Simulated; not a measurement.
MnPd:
```cif
data_Mn2Pd2
_chemical_formula_sum 'Pd2 Mn2'
_space_group_name_H-M_alt 'P 1'
_space_group_IT_number 1
_cell_length_a 4.39404
_cell_length_b 4.39404
_cell_length_c 4.39404
_cell_angle_alpha 60.000
_cell_angle_beta 60.000
_cell_angle_gamma 60.000
loop_
_space_group_symop_operation_xyz
  'x, y, z'
loop_
_atom_site_label
_atom_site_type_symbol
_atom_site_fract_x
_atom_site_fract_y
_atom_site_fract_z
_atom_site_occupancy
Pd1 Pd 0.75000 0.75000 0.75000 1
Mn1 Mn 0.00000 0.00000 0.00000 1
Pd2 Pd 0.25000 0.25000 0.25000 1
Mn2 Mn 0.50000 0.50000 0.50000 1
```
Starting moments (μB, in the order of the atoms Pd Mn Pd Mn): 0.0 4.2 0.0 -4.2.

Relaxed with PBE.

Task: Which orbitals make up the states near the Fermi level at the PBE level (PAW)?

Result: Within 0.5 eV of the Fermi level: Mn 3d 48 %, Pd 4d 12 %, outside the projected shells 36 %. Projections are on Löwdin-orthogonalised atomic valence shells; empty p or d shells of many metals are not among them.

Task: Tabulate the density of states.

Result: States/eV per cell of 4 atoms, in 0.25 eV bins, energy from the Fermi level.

| E (eV) | total | Pd 4d | Mn 3d | Mn 4s |
|---|---|---|---|---|
| -7.85 | 0.03 | 0.00 | 0.00 | 0.03 |
| -7.60 | 0.16 | 0.00 | 0.00 | 0.15 |
| -7.35 | 0.24 | 0.00 | 0.00 | 0.22 |
| -7.10 | 0.31 | 0.00 | 0.00 | 0.28 |
| -6.85 | 0.38 | 0.01 | 0.00 | 0.34 |
| -6.60 | 0.46 | 0.02 | 0.01 | 0.40 |
| -6.35 | 0.54 | 0.04 | 0.01 | 0.45 |
| -6.10 | 0.65 | 0.07 | 0.02 | 0.51 |
| -5.85 | 0.80 | 0.12 | 0.03 | 0.57 |
| -5.60 | 1.13 | 0.29 | 0.07 | 0.67 |
| -5.35 | 3.06 | 1.51 | 0.37 | 1.02 |
| -5.10 | 3.66 | 2.19 | 0.57 | 0.69 |
| -4.85 | 6.98 | 4.46 | 1.57 | 0.66 |
| -4.60 | 6.89 | 4.69 | 1.81 | 0.19 |
| -4.35 | 8.05 | 5.34 | 2.14 | 0.32 |
| -4.10 | 9.94 | 6.71 | 3.01 | 0.06 |
| -3.85 | 9.18 | 5.87 | 3.11 | 0.05 |
| -3.60 | 6.01 | 4.09 | 1.62 | 0.08 |
| -3.35 | 8.24 | 5.52 | 2.33 | 0.14 |
| -3.10 | 8.17 | 5.95 | 1.68 | 0.33 |
| -2.85 | 6.81 | 4.54 | 1.63 | 0.41 |
| -2.60 | 8.12 | 5.04 | 2.47 | 0.34 |
| -2.35 | 4.87 | 2.66 | 1.79 | 0.20 |
| -2.10 | 2.34 | 1.11 | 1.09 | 0.03 |
| -1.85 | 12.53 | 4.37 | 7.79 | 0.24 |
| -1.60 | 10.01 | 4.74 | 4.87 | 0.25 |
| -1.35 | 8.10 | 4.31 | 3.32 | 0.34 |
| -1.10 | 0.97 | 0.35 | 0.38 | 0.18 |
| -0.85 | 2.84 | 0.78 | 1.13 | 0.65 |
| -0.60 | 1.50 | 0.21 | 0.69 | 0.31 |
| -0.35 | 1.12 | 0.09 | 0.58 | 0.16 |
| -0.10 | 1.99 | 0.29 | 0.74 | 0.07 |
| 0.15 | 3.50 | 0.45 | 1.55 | 0.05 |
| 0.40 | 3.20 | 0.37 | 1.81 | 0.04 |
| 0.65 | 3.46 | 0.39 | 2.30 | 0.01 |
| 0.90 | 3.92 | 0.42 | 2.93 | 0.01 |
| 1.15 | 3.59 | 0.37 | 2.85 | 0.02 |
| 1.40 | 6.66 | 0.54 | 5.75 | 0.07 |
| 1.65 | 10.47 | 0.80 | 9.17 | 0.18 |
| 1.90 | 2.26 | 0.19 | 1.55 | 0.23 |
| 2.15 | 2.63 | 0.14 | 1.71 | 0.32 |
| 2.40 | 2.01 | 0.11 | 1.07 | 0.23 |
| 2.65 | 1.67 | 0.08 | 0.73 | 0.17 |
| 2.90 | 1.48 | 0.07 | 0.54 | 0.14 |
| 3.15 | 1.34 | 0.06 | 0.41 | 0.12 |
| 3.40 | 1.23 | 0.05 | 0.32 | 0.10 |
| 3.65 | 1.12 | 0.04 | 0.25 | 0.08 |
| 3.90 | 1.05 | 0.03 | 0.20 | 0.07 |
| 4.15 | 0.95 | 0.02 | 0.16 | 0.06 |
| 4.40 | 0.87 | 0.02 | 0.13 | 0.05 |
| 4.65 | 0.80 | 0.02 | 0.10 | 0.04 |

Space group Pm-3m (CsCl type). The workflow started from an entry of the Crystallography Open Database (COD), which files this formula under 2 space groups. Whether it is the stable phase at ambient conditions was not checked. Symmetry was held in the PBE relaxation, as lowered by the spin order; whether a distortion lowers the energy is not shown. Spin order of the final state: antiferromagnetic, chosen from 4 collinear starts compared on coarse meshes (ties went to the first, and starts can fall back to one state), not a proven ground state. The volume moved by 47 % from the start of the relaxation. Scalar-relativistic: spin–orbit coupling is off unless named, which matters more the heavier the elements.

Potentials: the later of the program's two PAW sets.
